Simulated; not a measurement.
MgBeS$_{2}$:
```
MgBeS2
1.0
    3.68216     0.00000     0.00000
   -1.84108     3.18885     0.00000
    0.00000     0.00000     6.19191
Be S Mg
1 2 1
Direct
  0.33333   0.66667   0.00925
  0.33333   0.66667   0.34449
  0.66667   0.33333   0.90541
  0.66667   0.33333   0.51085
```

Relaxed with PBEsol.

Decompose the optical modes at the zone centre into irreducible representations, and say which are infrared and Raman allowed.

Point group 3m: Γ_opt = 3A1 + 3E. Infrared: A1, E. Raman: A1, E.

Assign frequencies (DFPT, plane-wave PAW PBEsol; without the LO–TO term).

E 106, A1 334, A1 373, E 375, E 400, A1 568 cm⁻¹.

Space group P3m1. The start of the workflow was typed in or built on a structure type; neither database checked (COD, Materials Project) lists it. Its standing as an ambient phase is unchecked. Symmetry was held in the PBEsol relaxation; whether a distortion lowers the energy is not shown. The volume moved by 19 % from the start of the relaxation.

Potentials: the earlier of the program's two PAW sets. The files were generated under PBE; for other functionals the program regenerates the frozen cores, and for LDA and PBEsol the local potential too.
